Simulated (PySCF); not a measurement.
A molecule has these computed properties:

| Quantity | Value |
|---|---|
| mean static polarisability (B3LYP/def2-TZVPD, PySCF; gas phase, geometry B3LYP-D3(BJ)/def2-SVP) | 80.5 bohr³ |
| highest occupied level (B3LYP/def2-TZVPD, PySCF; gas phase, geometry B3LYP-D3(BJ)/def2-SVP) | -7.61 eV |
| mean static polarisability (PBE/def2-TZVPD, PySCF; gas phase, geometry B3LYP-D3(BJ)/def2-SVP) | 83.7 bohr³ |
| highest occupied level (PBE/def2-TZVPD, PySCF; gas phase, geometry B3LYP-D3(BJ)/def2-SVP) | -6.55 eV |
| orbital gap (B3LYP/def2-TZVPD, PySCF; gas phase, geometry B3LYP-D3(BJ)/def2-SVP) | 5.72 eV |
| orbital gap (PBE/def2-TZVPD, PySCF; gas phase, geometry B3LYP-D3(BJ)/def2-SVP) | 3.95 eV |
| dipole moment (PBE/def2-TZVPD, PySCF; gas phase, geometry B3LYP-D3(BJ)/def2-SVP) | 1.27 D |
| dipole moment (B3LYP/def2-TZVPD, PySCF; gas phase, geometry B3LYP-D3(BJ)/def2-SVP) | 1.20 D |

**Question.** Identify it.
A) CH4Mg (SMILES [CH3][MgH])
B) CHO2+ (SMILES O=C=[OH+])
C) C2H8Zr (SMILES [CH3][ZrH2][CH3])
D) C2H2F (SMILES [CH]=CF, multiplicity 2)

**Answer.** C, C2H8Zr (SMILES [CH3][ZrH2][CH3]). The others differ: C2H2F (SMILES [CH]=CF, multiplicity 2) has mean static polarisability 27.7 bohr³ (PBE/def2-TZVPD, PySCF; gas phase, geometry B3LYP-D3(BJ)/def2-TZVP) and dipole moment 0.87 D (PBE/def2-TZVPD, PySCF; gas phase, geometry B3LYP-D3(BJ)/def2-TZVP); CH4Mg (SMILES [CH3][MgH]) has dipole moment 0.44 D (B3LYP/def2-TZVPD, PySCF; gas phase, geometry PBE-D3(BJ)/def2-TZVP) and mean static polarisability 47.0 bohr³ (B3LYP/def2-TZVPD, PySCF; gas phase, geometry PBE-D3(BJ)/def2-TZVP); CHO2+ (SMILES O=C=[OH+]) has mean static polarisability 15.3 bohr³ (PBE/def2-TZVPD, PySCF; gas phase, geometry PBE0-D3(BJ)/def2-TZVP) and mean static polarisability 15.1 bohr³ (B3LYP/def2-TZVPD, PySCF; gas phase, geometry B3LYP-D3(BJ)/def2-TZVP).
